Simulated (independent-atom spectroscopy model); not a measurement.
**Microprobe k-ratios of LaCoC₂**

Material: LaCoC₂, density 6.833 g/cm³ (from a DFT-relaxed cell). k-ratios are calculated against notional pure-element standards by Monte Carlo with 8000 tracks; absorption is included, secondary fluorescence is not, and H to Be give no line. Absorption of lines under 1 keV comes from tables that are poor there, so their k-ratios are uncertain by tens of per cent; lines near an edge of the matrix are ill-defined too.

Beam 20 keV at normal incidence, take-off angle 40°.

| line | mass share (%) | k-ratio | k / mass fraction | escaping fraction | mean depth (nm) |
| --- | --- | --- | --- | --- | --- |
| La Lα | 62.6 | 0.575 | 0.92 | 0.91 | 360 |
| Co Kα | 26.6 | 0.255 | 0.96 | 0.89 | 330 |
| C Kα | 10.8 | 0.0588 | 0.54 | 0.12 | 460 |

Run: 0.82 s of CPU time on 1 thread of Intel(R) Xeon(R) Processor @ 2.60GHz (shared host), peak memory 0.87 GiB. The time includes the standards where they had not yet been cached.
